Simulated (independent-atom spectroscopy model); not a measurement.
Model calculation of the angle-resolved photoelectron peak ratio of a uniform film on a substrate, with effective attenuation lengths from TPP-2M inelastic mean free paths (nominal band gaps) corrected for elastic scattering by the single-scattering albedo, Dirac-Hartree-Slater cross sections, magic-angle geometry in the dipole approximation. Angles are from the surface normal. Film ZnO (5.32 g/cm³) on GaN (6.15 g/cm³), photon energy 1486.7 eV, peaks Zn 2p3/2 (film) and Ga 2p3/2 (substrate).

Attenuation lengths: 0.899 nm for the film peak in the film, 0.761 nm for the substrate peak in the film and 0.707 nm in the substrate.

Question: The model is R = R∞·[1 − exp(−d/(L_f cos θ))]/exp(−d/(L_s cos θ)), with L_f and L_s the lengths of the film and substrate peaks in the film, and R∞ = 1.006 the ratio of the two bulk signals. How thick is the film?

```
emission angle (°)  film/substrate ratio
                 0                  6.84
                10                  7.10
                20                  8.00
                30                  9.93
                40                  14.1
                45                  18.1
                50                  24.8
                55                  37.5
```

Answer: d = 1.6 nm. At normal emission 1 − exp(−d/L_f) = 0.831 and exp(−d/L_s) = 0.122, which gives R ≈ 6.84.
